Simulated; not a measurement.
ZrPbO$_{3}$ (cubic perovskite, Pm-3m) at seven volumes, PBE (plane waves, PAW), scaled uniformly. One row is withheld.

| V (Å³/atom) | P (GPa) |
|---|---|
| 13.352 | 18.07 |
| 13.792 | 11.05 |
| 14.233 | 5.08 |
| 14.673 | 0.01 |
| 15.113 | -4.31 |
| 15.553 | -7.98 |
| 15.993 | ? |

Fit the shown pressures and predict the withheld one.

P = (3/2)B₀(x^(7/2) − x^(5/2))[1 + (3/4)(B′ − 4)(x − 1)] with x = (V₀/V)^(2/3). Least squares on the six rows gives V₀ = 14.674 Å³/atom, B₀ = 156 GPa, B′ = 4.36. At V = 15.993, x = 0.9442 and P = -11.14 GPa. The run itself gave -11.10 GPa.

The cell is a constructed one: a structure type filled with these elements; the Crystallography Open Database copy checked does not list it. COD files the formula under space group No. 38, 55, so this cell is another polymorph or a model. Whether it is the stable phase at ambient conditions was not checked. The cell was relaxed with PBE under the symmetry of its start; its stability against distortions is not shown here. The run is not spin-polarised. Spin–orbit coupling is left out wherever it is not named.

Potentials: the later of the program's two PAW sets.
